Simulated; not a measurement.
Polymorphs of Ge, each relaxed with r²SCAN+D4 (plane waves, PAW):

A: Fd-3m, a = b = c = 15.203 Å, α = β = γ = 90.00°; empty type-II clathrate framework, 34 atoms in the primitive cell

B: Fd-3m
a = b = c = 7.4683 Å, α = β = γ = 90.00°

| atom | site | symmetry | x | y | z |
|---|---|---|---|---|---|
| Ge | 16d | .-3m | 0.6250 | 0.6250 | 0.6250 |

### Question
Put the candidates in order of energy per atom at 0 K, lowest first, for r²SCAN+D4.

### Answer
A (+0 meV/atom), B (+676 meV/atom)

### Question
Give each one's gap.

### Answer
A 1.10 eV; B no gap.

Neither is the usual ambient phase, which has the diamond structure. B, a bare pyrochlore lattice of Ge atoms, is to be taken as a hypothetical structure. All cells were relaxed under the symmetry of their starts (and spin orders); stability against distortions was not tested throughout. Spin–orbit coupling is left out wherever it is not named.

Energies hold the estimated change up to a 700 eV cutoff; steps of a few meV lie near the error of the meshes.

Potentials: the later of the program's two PAW sets.
